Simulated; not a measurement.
Mg2Ge (anti-fluorite)

```yaml
crystal:
  lattice:
    - [0.00000, 3.18355, 3.18355]
    - [3.18355, 0.00000, 3.18355]
    - [3.18355, 3.18355, 0.00000]
  atoms:
    - { symbol: Ge, position: [0.00000, 0.00000, 0.00000] }
    - { symbol: Mg, position: [0.25000, 0.25000, 0.25000] }
    - { symbol: Mg, position: [0.75000, 0.75000, 0.75000] }
```

The slice is a {111} plane (indices of the conventional cell) through the point (0.000, 0.000, 0.000) (fractional), spanned by u = [100] and v = [-1 2 0] in vectors of this cell: u (4.50 Å) and v (7.80 Å, at 90° to u). It covers one period; positions are fractions (u, v).

Level of theory: r2SCAN (plane waves to 500 eV, PAW, scalar-relativistic). k mesh 9×9×9. Near the nuclei the fields are pseudised (PAW); where an atom keeps semicore shells as valence, they peak there. Mg2Ge was relaxed with its symmetry unable to fall.

Q: Sketch the electron localisation function (ELF) on this plane as a map.

A: 
```
v \ u  0.00  0.11  0.22  0.33  0.44  0.56  0.67  0.78  0.89
-----  ----  ----  ----  ----  ----  ----  ----  ----  ----
0.88   0.49  0.59  0.72  0.39  0.03  0.03  0.39  0.72  0.59
0.75   0.13  0.24  0.35  0.32  0.16  0.16  0.32  0.35  0.24
0.62   0.03  0.09  0.66  0.69  0.51  0.51  0.69  0.66  0.09
0.50   0.35  0.59  0.69  0.36     x     x  0.36  0.69  0.59
0.38   0.03  0.09  0.66  0.69  0.51  0.51  0.69  0.66  0.09
0.25   0.13  0.24  0.35  0.32  0.16  0.16  0.32  0.35  0.24
0.12   0.49  0.59  0.72  0.39  0.03  0.03  0.39  0.72  0.59
0.00      x  0.11  0.51  0.70  0.43  0.43  0.70  0.51  0.11
```

Values: electron localisation function (ELF). Points within 0.5 Å of a nucleus are blanked (x), as the pseudised field means little there.
